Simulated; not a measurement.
A starting guess for IrO2:

```
CELL_PARAMETERS angstrom
      0.00000     2.52530     2.52530
      2.52530     0.00000     2.52530
      2.52530     2.52530     0.00000
ATOMIC_POSITIONS crystal
  Ir 0.00000 0.00000 0.00000
  O  0.25000 0.25000 0.25000
  O  0.75000 0.75000 0.75000
```

**Question.** What pressure does PBE in a plane-wave PAW code find here?

**Answer.** -14.0 GPa.

**Question.** Cell and atoms are relaxed under the start's symmetry. What changes?

**Answer.** The volume shrinks by 5.6 % and the energy changes by -28 meV/atom; space group Fm-3m. Structure at the end of this first relaxation, on a coarse k-mesh:
```
CELL_PARAMETERS angstrom
      0.00000     2.47722     2.47722
      2.47722     0.00000     2.47722
      2.47722     2.47722     0.00000
ATOMIC_POSITIONS crystal
  Ir 0.00000 0.00000 0.00000
  O  0.25000 0.25000 0.25000
  O  0.75000 0.75000 0.75000
```

A made-up cell: these elements were put on the sites of a structure type; neither database checked (COD, Materials Project) lists it. It is not the phase usual at ambient conditions (space group No. 136). Symmetry was held in the PBE relaxation; its stability against distortions is not shown here. The run is not spin-polarised. Spin–orbit coupling is left out wherever it is not named.

Potentials: the later of the program's two PAW sets.
